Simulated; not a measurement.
SiO$_{2}$ (space group C222_1)

```
CELL_PARAMETERS angstrom
      2.45001    -4.40186     0.00000
      2.45001     4.40186     0.00000
      0.00000     0.00000     8.13735
ATOMIC_POSITIONS crystal
  Si 0.43271 0.76033 0.06279
  Si 0.56729 0.23967 0.56279
  Si 0.76033 0.43271 0.93721
  Si 0.23967 0.56729 0.43721
  O  0.12862 0.56763 0.94828
  O  0.87138 0.43237 0.44828
  O  0.56763 0.12862 0.05172
  O  0.43237 0.87138 0.55172
  O  0.65411 0.34589 0.75000
  O  0.34589 0.65411 0.25000
  O  0.30286 0.30286 0.50000
  O  0.69714 0.69714 0.00000
```

The atoms are displaced by Q × the pattern below (from a DFPT mode at Γ, largest move 1; Q in Å), at fixed cell.

```tsv
atom	x	y	z
Si1	-0.097	0.463	-0.173
Si2	0.097	-0.463	-0.173
Si3	0.097	0.463	-0.173
Si4	-0.097	-0.463	-0.173
O5	-0.734	-0.657	0.174
O6	0.734	0.657	0.174
O7	0.734	-0.657	0.174
O8	-0.734	0.657	0.174
O9	0.017	0.000	-0.110
O10	-0.017	0.000	-0.110
O11	0.000	-0.179	0.370
O12	0.000	0.179	0.370
```

All values below come from LDA (plane waves to 420 eV, PAW, scalar-relativistic). k mesh 6×6×4 (Γ-centred), Fermi-Dirac smearing 0.05 eV. Energies are smeared free energies. Compression counts positive. SiO2 was relaxed with its symmetry unable to fall. This is one of several known forms of SiO2; the measured ambient cells at hand have space group No. 92 or 136 or 152 or 180. ΔE is measured from the undisplaced structure.

| Q (Å) | ΔE (meV/cell) | −dE/dQ from forces (eV/Å) | P (GPa) |
|---|---|---|---|
| -0.100 | 307 | 6.189 | -0.45 |
| -0.083 | 212 | 5.131 | -0.32 |
| -0.067 | 136 | 4.087 | -0.21 |
| -0.050 | 76 | 3.055 | -0.12 |
| -0.033 | 34 | 2.031 | -0.06 |
| -0.017 | 8 | 1.014 | -0.02 |
| 0.000 | 0 | 0.000 | 0.00 |
| 0.017 | 8 | -1.014 | -0.02 |
| 0.033 | 34 | -2.031 | -0.06 |
| 0.050 | 76 | -3.055 | -0.12 |
| 0.067 | 136 | -4.087 | -0.21 |
| 0.083 | 212 | -5.131 | -0.32 |
| 0.100 | 307 | -6.189 | -0.45 |

Key numbers:

The energy at Q = 0.100 Å is 307 meV/cell. Space group of the distorted cell: P2_1 (No. 4), lowered from C222_1. Symmetry of the curve: even: the same for both signs. Shape of the curve: a single well with its minimum at or next to zero displacement. Harmonic wavenumber from the curvature (finite differences): 410 cm⁻¹. Wavenumber by perturbation theory (DFPT, on another k mesh): 410 cm⁻¹.

(For displaced atoms, the force is minus the slope of the energy, and its curvature is a force constant, which sets phonon frequencies.)
